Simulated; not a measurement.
Task: CdTe (wurtzite, P6_3mc) is relaxed with plane-wave PAW LDA. What lattice parameters of the conventional cell result?

Result: a = 4.524 Å, c = 7.426 Å.

Task: Is it a metal or does it have a gap at this level?

Result: A gap of 0.65 eV, direct.

The first step of the workflow began from a Materials Project structure, measured or hypothetical; the Crystallography Open Database copy checked does not list it. It is not the phase usual at ambient conditions (space group No. 216). The cell was relaxed with LDA under the symmetry of its start; its stability against distortions is not shown here. Spin–orbit coupling is left out wherever it is not named.

Potentials: the later of the program's two PAW sets.
